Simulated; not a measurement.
Unnamed-code input:

Unnamed-code input:
```yaml
crystal:
  lattice:
    - [4.3440679596, 0.0, 0.0]
    - [-2.1720339798, 3.7620732088, 0.0]
    - [0.0, 0.0, 8.3925761266]
  atoms:
    - { symbol: B, position: [0.7702273424, 0.6026513673, 0.7752939364] }
    - { symbol: B, position: [0.3973486327, 0.1675759751, 0.1086272697] }
    - { symbol: B, position: [0.8324240249, 0.2297726576, 0.4419606031] }
    - { symbol: B, position: [0.6026513673, 0.7702273424, 0.2247060636] }
    - { symbol: B, position: [0.1675759751, 0.3973486327, 0.8913727303] }
    - { symbol: B, position: [0.2297726576, 0.8324240249, 0.5580393969] }
    - { symbol: O, position: [0.1439028998, 0.545888205, 0.461978723] }
    - { symbol: O, position: [0.454111795, 0.5980146948, 0.7953120564] }
    - { symbol: O, position: [0.4019853052, 0.8560971002, 0.1286453897] }
    - { symbol: O, position: [0.545888205, 0.1439028998, 0.538021277] }
    - { symbol: O, position: [0.5980146948, 0.454111795, 0.2046879436] }
    - { symbol: O, position: [0.8560971002, 0.4019853052, 0.8713546103] }
    - { symbol: O, position: [0.0, 0.840194233, 0.6666666667] }
    - { symbol: O, position: [0.159805767, 0.159805767, 0.0] }
    - { symbol: O, position: [0.840194233, 0.0, 0.3333333333] }
kpoints:
  mp_grid: { grid: [7, 7, 4] }
hamiltonian:
  xc: r2scan
  pseudopotentials: { kind: paw }
scf:
  occupations: { method: gaussian, width: 0.01 }
relax:
  f_tol: 0.002
  max_steps: 60
  cell: { stress_tol: 0.03 }
output: { eigenvalues: true }
```

Output (shortened):

```
Relaxation: its limit of steps is 60 (relax.max_steps)
Pseudopotentials: kind: paw
Pseudopotential: B, paw, valence charge 3
Pseudopotential: O, paw, valence charge 6
Functional definition: r2SCAN
Crystal: 15 atoms, lattice volume = 137.157 Å³
Basis set: ecut = 500 eV, 3469 PW (Γ), exchange–correlation on 128×128×256 points (64 copies of the dense FFT grid, shifted against one another)
Bands: 51, of which v1, the nominal top of the filled ones, is band 36 counted from 1 (35 counted from 0)
Symmetry: 6 space group operations
Space group: P3121 (ITA 152), of the structure as read, at distance tolerance 5.2e-5 Å
k-points: 28 of 196 (time reversal used)
PAW frozen core: B, regenerated for the run's functional
PAW frozen core: O, regenerated for the run's functional
Initial wavefunctions: pseudopotential atomic-orbital guess
Eigensolver: davidson
Functional: x = r2scan, c = r2scan; τ floored in thin density (d = 2e-4 eV/Å³)
all-band conjugate gradients solve this SCF's bands
SCF 1 converged in 7 iterations: F = -6071.325714 eV  dr2 = 5.05e-8
relax step   1: F+E_penalty+E_count = -6071.32571449 eV  Δ(F+E_penalty+E_count) = +0.000e0 eV  max|allowed force component| = 2.754e-3 eV/Å  Δτ_max = 0.0000 Å  P = -0.007 GPa  Ω = 137.157 Å³  (7 SCF iters, dr2 threshold 1.00e-7 eV, accepted)
density extrapolation: transplant  |δρ|_rms = 8.576e-2 e/Å³  SAD shift = 2.063e-4 e/Å³
Crystal: 15 atoms, lattice volume = 137.146 Å³
Initial density: handed on by an earlier stage of this run
Initial wavefunctions: those handed on with the density
SCF 2 converged in 5 iterations: F = -6071.325724 eV  dr2 = 2.23e-10
relax step   2: F+E_penalty+E_count = -6071.32572415 eV  Δ(F+E_penalty+E_count) = -9.652e-6 eV  max|allowed force component| = 2.285e-3 eV/Å  Δτ_max = 0.0001 Å  P = -0.002 GPa  Ω = 137.146 Å³  energy of the carried Pulay correction = +6.914e-6 eV  (5 SCF …
density extrapolation: transplant  |δρ|_rms = 8.577e-2 e/Å³  SAD shift = 2.058e-4 e/Å³
Crystal: 15 atoms, lattice volume = 137.140 Å³
SCF 3 converged in 6 iterations: F = -6071.325729 eV  dr2 = 1.72e-11
relax step   3: F+E_penalty+E_count = -6071.32572854 eV  Δ(F+E_penalty+E_count) = -4.392e-6 eV  max|allowed force component| = 7.903e-4 eV/Å  Δτ_max = 0.0001 Å  P = +0.002 GPa  Ω = 137.140 Å³  energy of the carried Pulay correction = +1.035e-5 eV  (6 SCF …
Crystal: 15 atoms, lattice volume = 137.140 Å³
Initial wavefunctions: pseudopotential atomic-orbital guess (no wavefunctions were taken with the density)
SCF 4 converged in 3 iterations: F = -6071.325727 eV  dr2 = 2.69e-11
relax step   4: F+E_penalty+E_count = -6071.32572749 eV  Δ(F+E_penalty+E_count) = +1.049e-6 eV  max|allowed force component| = 7.908e-4 eV/Å  Δτ_max = 0.0000 Å  P = +0.002 GPa  Ω = 137.140 Å³  stress off target by 2.01e-3 GPa  SCF on the basis re-selected at …
SCF converged after 3 iterations
Stability not checked: this state was not tested for a lower state beside it, because too few of the mixer's solves of this state at the end of the SCF gave a …
Free energy (F): -6071.325727 eV
Harris-Foulkes:  -6071.325727 eV  (|F-HF|=4.55e-12)
Internal energy: -6071.325727 eV  (E = F + TS)
E sigma→0 (E₀):  -6071.325727 eV
Fermi energy:    5.822378 eV
--- Per-component energies (eV) ---
  E_band       = -375.039656
  E_kinetic    = 1894.955740
  E_local      = -4115.895759  (includes V_loc(G=0)·N_el)
  E_nonlocal   = 499.085562
  E_hartree    = 1413.587016
  E_xc         = -842.436028
  E_vxc        = -1193.264264  (∫ρ·V_xc dr)
  E_paw        = -1930.794659  (= ΣΔE_a)
  E_vpaw       = -362.850359  (= ΣTr[D̂ρ^β])
  E_aug_tail   = 0.009582  (compensation charges beyond the density's cutoff)
  E_vtau       = 75.745933  (kinetic-family band-sum trace: ∫τ·v_τ [+ j·A + Jᵃ·Aᵃ] dr)
  E_ewald      = -2989.439060
  E_core_change = -0.398121  (= ΣΔE_core)
  E_smearing   =  0.000000  (= −TS)
  E_closure    = 0.000000  (closes the sum)
  Σ components = -6071.325727   (vs F -6071.325727, Δ=0.00e0)
--- Forces (eV/Å), atoms counted from 1 ---
  atom   1  B      0.00030324     0.00073806     0.00016177
  atom   2  B     -0.00079080    -0.00010642     0.00016177
  atom   3  B      0.00048756    -0.00063165     0.00016177
  atom   4  B      0.00048756     0.00063165    -0.00016177
  atom   5  B      0.00030324    -0.00073806    -0.00016177
  atom   6  B     -0.00079080     0.00010642    -0.00016177
  atom   7  O      0.00008847     0.00017832    -0.00005893
  atom   8  O     -0.00019866    -0.00001254    -0.00005893
  atom   9  O      0.00011019    -0.00016577    -0.00005893
  atom  10  O      0.00011019     0.00016577     0.00005893
  atom  11  O      0.00008847    -0.00017832     0.00005893
  atom  12  O     -0.00019866     0.00001254     0.00005893
  atom  13  O     -0.00028336     0.00049080     0.00000000
  atom  14  O     -0.00028336    -0.00049080     0.00000000
  atom  15  O      0.00056673     0.00000000     0.00000000
  max |Σ_I F_I| component: 6.66e-17 eV/Å
--- Stress (GPa, compression-positive) ---
        0.001649       0.000000       0.000000
        0.000000       0.001649       0.000000
        0.000000       0.000000       0.002014
  P = ⅓ Tr σ = 0.0018 GPa (0.018 kbar)
  The stress holds the Pulay correction. Without it, at fixed plane waves, as pw.x and ABINIT print it: P = -0.0928 GPa
  The stress includes an estimate of the error left by incomplete SCF convergence (largest component -0.0001 GPa).
--- Band table (eV; the first three rows and the last of 28) ---
  k-point 0: bands = ["-18.8186", "-18.1560", "-18.1560", "-16.7688", "-16.7688", "-16.3163", "-16.3163", "-16.3080", "-16.2645", "-6.7308", "-6.1145", "-6.1145", "-4.9323", "-4.9323", "-4.1284", "-4.1092", "-3.4159", "-3.4159", "-1.6606", "-1.6606", …
  k-point 1: bands = ["-18.7721", "-18.4239", "-17.8741", "-17.0130", "-16.5533", "-16.3189", "-16.3128", "-16.3118", "-16.2934", "-6.6911", "-6.3761", "-5.8203", "-5.1384", "-4.7519", "-4.3634", "-3.8576", "-3.4733", "-3.4165", "-2.0209", "-1.1900", …
  k-point 2: bands = ["-18.6365", "-18.6365", "-17.7117", "-17.1617", "-16.3945", "-16.3945", "-16.3199", "-16.3090", "-16.3090", "-6.5721", "-6.5721", "-5.6247", "-5.2963", "-4.5715", "-4.5715", "-3.6258", "-3.6258", "-3.4237", "-2.1550", "-0.9002", …
  k-point 27: bands = ["-18.1584", "-17.9394", "-17.7007", "-17.3084", "-17.1267", "-16.8544", "-16.4452", "-16.4403", "-16.3694", "-6.5124", "-6.0754", "-5.8631", "-4.8633", "-4.5922", "-4.1502", "-3.6357", "-3.1129", "-3.0587", "-2.1276", "-1.9099", …
  band table: 51 of 51 bands, residual norms ≤ 1.0e-3 eV
--- Relaxed structure (3 steps of the walk, 3 accepted, 1 SCFs on fresh bases) ---
  F+E_penalty+E_count = -6071.32572749 eV   max|allowed force component| = 7.908e-4 eV/Å   (the final SCF, on the basis selected at the relaxed cell)
to start a new deck from the relaxed geometry:
  cell:  # Å, volume = 137.1398 Å³
    - [4.344376972458909, 0.0, -1.1073628046749952e-19]
    - [-2.1721884862294547, 3.762340821765545, 0.0]
    - [-2.1393833440006436e-19, 0.0, 8.39031030724515]
  atoms:
    - { symbol: B, position: [0.7702072310438064, 0.6026318900896748, 0.7752988794476918] }
    - { symbol: B, position: [0.3973681099103254, 0.16757534095413174, 0.10863221278102525] }
    - { symbol: B, position: [0.8324246590458684, 0.2297927689561937, 0.4419655461143586] }
    - { symbol: B, position: [0.6026318900896748, 0.7702072310438065, 0.22470112055230806] }
    - { symbol: B, position: [0.16757534095413176, 0.39736810991032545, 0.8913677872189748] }
    - { symbol: B, position: [0.22979276895619372, 0.8324246590458685, 0.5580344538856414] }
    - { symbol: O, position: [0.1438769400575682, 0.5458863340362206, 0.4619635270839987] }
    - { symbol: O, position: [0.45411366596377956, 0.5979906060213478, 0.7952968604173319] }
    - { symbol: O, position: [0.40200939397865226, 0.8561230599424319, 0.12863019375066534] }
    - { symbol: O, position: [0.5458863340362207, 0.14387694005756826, 0.5380364729160014] }
    - { symbol: O, position: [0.5979906060213478, 0.45411366596377956, 0.2047031395826681] }
    - { symbol: O, position: [0.856123059942432, 0.4020093939786524, 0.8713698062493347] }
    - { symbol: O, position: [5.55439811530558e-17, 0.8402300087041364, 0.6666666666666667] }
    - { symbol: O, position: [0.15976999129586372, 0.1597699912958637, 0.0] }
    - { symbol: O, position: [0.8402300087041363, 0.0, 0.33333333333333337] }
```

Cost: around 110 core-seconds (rough) on shared cores.

Space group P3_121. The first step of the workflow began from a Materials Project structure, measured or hypothetical; the Crystallography Open Database files this formula in space group No. 152, but the cells were not matched. Whether it is the stable phase at ambient conditions was not checked. The r²SCAN relaxation kept the symmetry of its start; whether a distortion lowers the energy is not shown.

Potentials: the later of the program's two PAW sets.

The unnamed code is a plane-wave DFT program.
